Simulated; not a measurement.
Here is the system:

V₃O₅:
```xyz
16
Lattice="-5.0447 0.0000 0.0000 -2.5867 2.3818 6.4285 -2.4778 5.0081 0.0000" Properties=species:S:1:pos:R:3 pbc="T T T"
V     -3.7887     3.2410     1.4310
V     -6.3205     4.1490     4.9975
V     -3.8036     1.8938     4.6266
V     -6.3055     5.4961     1.8019
V     -1.2933     1.1909     3.2143
V     -1.2389     2.5041     0.0000
O     -7.8641     5.5257     4.8223
O     -2.2451     1.8642     1.6063
O     -7.0877     2.7267     4.2714
O     -3.0215     4.6633     2.1571
O     -5.5070     3.9831     1.0382
O     -4.6022     3.4069     5.3904
O     -5.5596     5.8458     6.0896
O     -4.5496     1.5442     0.3390
O     -4.5833     2.1537     2.8344
O     -5.5259     5.2362     3.5941
```
The run is spin-polarised; directions of the spins, atom by atom: ↑ ↑ ↑ ↑ ↓ ↑ 0 0 0 0 0 0 0 0 0 0.

This is the r²SCAN-relaxed structure.

Task: All from DFT-r²SCAN with PAW potentials, unless another level is named. Predict the electronic character.

Result: metallic (no gap).

Task: Predict the formation energy from the elements (no fitted shifts).

Result: -2.64 eV/atom.

Task: Give the density of states at the Fermi level.

Result: 0.14 states/eV per atom (mean over ±0.08 eV).

Space group P-1. The workflow started from a Materials Project entry (that database holds measured and hypothetical structures alike); the Crystallography Open Database copy checked does not list it. COD files the formula under space group No. 13, 14, 15. Whether it is the stable phase at ambient conditions was not checked. The r²SCAN relaxation kept the symmetry of its start, as lowered by the spin order; its stability against distortions is not shown here. Magnetic state: ferrimagnetic, the only order run, not a proven ground state. Other orbital occupations within this spin state were not tried. No Hubbard U is applied. Measured V₃O₅ is a semiconductor at room temperature and has its metal–insulator transition only on heating; semilocal functionals without U, or a wrong spin order, can close such a gap. The references are the lowest solids computed at this level, not always the standard phases (solids in place of the gases).

Potentials: the later of the program's two PAW sets.
